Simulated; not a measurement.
Al₂O₃ (corundum, space group No. 167), plane-wave PAW PBEsol. The conduction-band minimum lies at Γ, with 1 equivalent valley. Second derivatives d²E/dk² of the lowest band at one valley (eV·Å²), along Cartesian directions:

| direction | d²E/dk² |
|---|---|
| [100] | 20.56 |
| [010] | 20.56 |
| [001] | 19.19 |
| [110] | 20.56 |
| [101] | 19.88 |
| [011] | 19.88 |

Question: Find the principal effective masses, the density-of-states mass and the conductivity mass.

Answer: Off-diagonal terms follow from H_xy = H[110] − (H_xx + H_yy)/2, and m*/mₑ = 7.620 eV·Å² over each eigenvalue: 0.37, 0.37, 0.40. One valley's DOS mass (m₁m₂m₃)^(1/3) = 0.38, conductivity mass 3/(Σ 1/mᵢ) = 0.38 mₑ.

Question: What effective density of states Nc follows at 300 K for parabolic valleys?

Answer: Nc = 2.509e19 × 1 × (0.38)^(3/2) ≈ 5.9e18 cm⁻³.

Space group R-3c (corundum). Symmetry was held in the PBEsol relaxation.

Potentials: the earlier of the program's two PAW sets. The files were generated under PBE; for other functionals the program regenerates the frozen cores, and for LDA and PBEsol the local potential too.

Edges and masses are those of Kohn–Sham bands, whose gap is no quasiparticle gap.
